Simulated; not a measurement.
HfO2 (fluorite, Fm-3m), DFT-PBEsol with PAW potentials, all energies at zero smearing, with the estimated change up to a 700 eV cutoff added, with one set of potentials and settings (totals compare only within such a set). Cell of 3 atoms (1 Hf, 2 O): -16725.862 eV.

```json
[
 {"element": "Hf", "reference phase": "P6_3/mmc, 2 atoms in the cell", "E (eV/atom)": "-15598.8041"},
 {"element": "O", "reference phase": "C2/m, 4 atoms in the cell, spin-polarised", "E (eV/atom)": "-558.3609"}
]
```

Formation energy per atom, worked out: (-16725.862 − 1×(-15598.8041) − 2×(-558.3609))/3 = -3.445 eV/atom (-332 kJ per mol of atoms), at 0 K, without zero-point energy or fitted corrections.

This is a known high-temperature phase of the composition, computed here at zero pressure and temperature. Symmetry was held in the PBEsol relaxation; whether a distortion lowers the energy is not shown. The run is not spin-polarised. The references are the lowest solids computed at this level, not always the standard phases (solids in place of the gases). Scalar-relativistic: spin–orbit coupling is off unless named, which matters more the heavier the elements.

Potentials: the earlier of the program's two PAW sets. The files were generated under PBE; for other functionals the program regenerates the frozen cores, and for LDA and PBEsol the local potential too.
